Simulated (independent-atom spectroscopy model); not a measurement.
Simulated microprobe data: single-scattering Monte Carlo (8000 tracks, Dirac elastic cross sections, Joy-Luo stopping), k-ratios against notional pure-element standards, absorption on the way out, no fluorescence or Coster-Kronig feeding. H to Be give no line.

**Question.** At 20 keV and take-off angle 40° a compound of density 2.947 g/cm³ gives the k-ratios Na Kα 0.0746, Te Lα 0.681. It holds only these elements. What is its simplest formula?

**Answer.** The composition follows by iterating the matrix correction: Na₂Te, with mass fractions Na 26.5 %, Te 73.5 %. The matrix corrections, mass fraction over k-ratio, are Na 3.55, Te 1.08; the escaping fractions of the generated X-rays are Na 0.18, Te 0.87.

Run: 0.66 s of CPU time on 1 thread of Intel(R) Xeon(R) Processor @ 2.60GHz (shared host), peak memory 0.87 GiB. The time includes the standards where they had not yet been cached.
